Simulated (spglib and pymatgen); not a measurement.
**HfO2: one structure**

This cell was written in a non-standard basis with a shifted origin.

```xyz
24
Lattice="0.0000 9.9722 5.2024 0.0000 0.0000 -5.2024 -5.0377 9.9722 0.0000" Properties=species:S:1:pos:R:3 pbc="T T T"
Hf    -3.4545    12.8281    -1.5208
Hf    -3.4101     7.8420    -1.5208
Hf    -0.8912     7.8420     1.4456
Hf    -0.9357    10.1440     4.0468
Hf    -0.8912     5.1579    -1.1556
Hf    -3.4545    10.1440     1.0804
Hf    -0.9357     2.8559    -3.7567
Hf    -3.4101    15.1301     1.0804
O     -2.1606     9.2210     2.5047
O     -2.1852    14.2071     2.6226
O     -4.6795    19.1931     2.6226
O     -0.2878     1.1204    -4.5974
O     -2.1606    13.7511    -0.0965
O     -2.8066    11.8795     1.9211
O     -1.5391     6.1065     0.6050
O     -4.0580    16.0786    -0.6801
O     -4.6795    13.7511     0.0214
O     -1.5391     6.8935    -1.9962
O     -0.2878     1.9074    -1.9962
O     -4.7040    18.7372    -0.0965
O     -2.1852     8.7650     0.0214
O     -4.7040    14.2071     2.5047
O     -2.8066    11.0925    -0.6801
O     -4.0580    16.8656     1.9211
```

Task: Reduce this cell to its standard setting and name the space group.

Result: Orthorhombic, point group mmm, Pearson symbol oP24; the primitive cell holds 24 atoms. Sites, in one of the equivalent choices of origin:

Space group Pbca (No. 61); a = 5.0377 Å, b = 9.9722 Å, c = 5.2024 Å, α = 90.00°, β = 90.00°, γ = 90.00°

```csv
atom,site,symmetry,x,y,z
Hf,8c,1,0.2544,0.1154,0.0351
O,8c,1,0.4976,0.4771,0.2387
O,8c,1,0.1258,0.2105,0.3735
```

Coordinates from mp-1858 of the Materials Project (computed, not measured). (spglib and pymatgen; tolerance 0.01 Å.)
